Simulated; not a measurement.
ZnSe (zinc blende, F-43m) under volume change, the unnamed program at the PBE level (PAW), scaled uniformly.

```
V (Å³/atom)  E − E(relaxed) (meV/atom)     P (GPa)  gap on the k-mesh (eV)
-----------  -------------------------  ----------  ----------------------
21.430                            40.3        6.64                    1.53
22.136                      (withheld)  (withheld)              (withheld)
22.843                             4.0        1.86                    1.27
23.549                             0.0        0.01                    1.15
24.256                      (withheld)  (withheld)              (withheld)
24.962                            13.4       -2.89                    0.93
25.668                            28.7       -4.01                    0.83
```

Q: What belongs in the gaps?

A: 
- 24.256, E − E(relaxed) (meV/atom): 3.5
- 24.256, P (GPa): -1.56
- 24.256, gap on the k-mesh (eV): 1.04
- 22.136, E − E(relaxed) (meV/atom): 16.9
- 22.136, P (GPa): 4.05
- 22.136, gap on the k-mesh (eV): 1.40

Q: What does a third-order Birch–Murnaghan fit give for V₀, B₀ and B′?

A: V₀ = 23.55 Å³/atom, B₀ = 56.7 GPa, B′ = 4.5.

Q: How does the gap respond to pressure near equilibrium?

A: dE_g/d ln V ≈ -3.9 eV, so dE_g/dP = −(dE_g/d ln V)/B₀ ≈ 69 meV/GPa (for the gap sampled on this mesh).

The PBE relaxation kept the symmetry of its start. Spin–orbit coupling is left out wherever it is not named.

Potentials: the earlier of the program's two PAW sets.
